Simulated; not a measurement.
RbAlF4:
```xyz
6
Lattice="3.7193 0.0000 0.0000 0.0000 3.7193 0.0000 0.0000 0.0000 6.4100" Properties=species:S:1:pos:R:3 pbc="T T T"
Rb     0.0000     0.0000     0.0000
Al     1.8596     1.8596     3.2050
F      1.8596     1.8596     4.9881
F      1.8596     1.8596     1.4219
F      1.8596     0.0000     3.2050
F      0.0000     1.8596     3.2050
```

Relaxed with PBE. Special points in fractions of this cell's reciprocal vectors: Γ (0.000, 0.000, 0.000); X (0.000, 0.500, 0.000); M (0.500, 0.500, 0.000); Z (0.000, 0.000, 0.500); R (0.000, 0.500, 0.500); A (0.500, 0.500, 0.500).

**Question.** List the band energies nearest the valence-band maximum at these points for PBE in a plane-wave PAW code.

**Answer.** In eV from the valence-band maximum; about four levels below and three above (degenerate sets whole), none deeper than 8.9 eV; points with the same levels are listed once.

```csv
k,below,above
Γ,-0.79 -0.79 -0.65 -0.42 -0.42,6.86 9.00 9.70
X,-0.85 -0.73 -0.56 0.00,9.47 10.07 10.18
M,-0.84 -0.84 -0.31 -0.09 -0.09,10.29 10.83 11.43 11.43
Z,-0.75 -0.75 -0.44 -0.44,8.30 8.37 9.09
R,-0.89 -0.68 -0.40 -0.19,9.51 9.54 10.84
A,-1.05 -1.05 -0.31 -0.01 -0.01,10.22 10.52 11.08 11.08
```

Space group P4/mmm. The first step of the workflow began from a Materials Project structure, measured or hypothetical; the Crystallography Open Database files this formula in space group No. 123, but the cells were not matched. Its standing as an ambient phase is unchecked. The PBE relaxation kept the symmetry of its start; whether a distortion lowers the energy is not shown. Scalar-relativistic: spin–orbit coupling is off unless named, which matters more the heavier the elements.

Potentials: the later of the program's two PAW sets.
